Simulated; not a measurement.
A starting guess for ZrS2:

```
CELL_PARAMETERS angstrom
      0.00000     3.04232     3.04232
      3.04232     0.00000     3.04232
      3.04232     3.04232     0.00000
ATOMIC_POSITIONS crystal
  Zr 0.00000 0.00000 0.00000
  S  0.25000 0.25000 0.25000
  S  0.75000 0.75000 0.75000
```

Question: What pressure does the unnamed program at the PBEsol level (PAW) find here?

Answer: 6.1 GPa.

Question: Cell and atoms are relaxed under the start's symmetry. What changes?

Answer: The volume grows by 5.1 % and the energy changes by -17 meV/atom; space group Fm-3m. Structure at the end of this first relaxation, on a coarse k-mesh:
```
CELL_PARAMETERS angstrom
      0.00000     3.09311     3.09311
      3.09311     0.00000     3.09311
      3.09311     3.09311     0.00000
ATOMIC_POSITIONS crystal
  Zr 0.00000 0.00000 0.00000
  S  0.25000 0.25000 0.25000
  S  0.75000 0.75000 0.75000
```

A made-up cell: these elements were put on the sites of a structure type; neither database checked (COD, Materials Project) lists it. Its standing as an ambient phase is unchecked. The cell was relaxed with PBEsol under the symmetry of its start; whether a distortion lowers the energy is not shown. The run is not spin-polarised.

Potentials: the later of the program's two PAW sets.
